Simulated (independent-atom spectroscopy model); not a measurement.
## Ion backscattering of Zr₂Ga

Material: Zr₂Ga, density 6.846 g/cm³ (from a cell in the Crystallography Open Database). Simulated ion backscattering from a thin film (Rutherford cross sections with L'Ecuyer screening, mean atomic weights, no energy loss or resonances); ideal resolution, and atoms about as light as the ion give no peak.

Conditions: 1.5 MeV ⁴He ions, scattering angle 120°.

| energy (keV) | assignment | relative intensity | kinematic factor | cross section (b/sr) |
| --- | --- | --- | --- | --- |
| 1262 | Ga | 30.1 | 0.8416 | 3.90 |
| 1315 | Zr | 100.0 | 0.8766 | 6.48 |

Question: How do the shares of the listed intensity compare with the atomic fractions?

Answer: Zr: 76.9 % of the intensity, 66.7 % of the atoms; Ga: 23.1 % of the intensity, 33.3 % of the atoms. The Rutherford cross section grows roughly as Z².
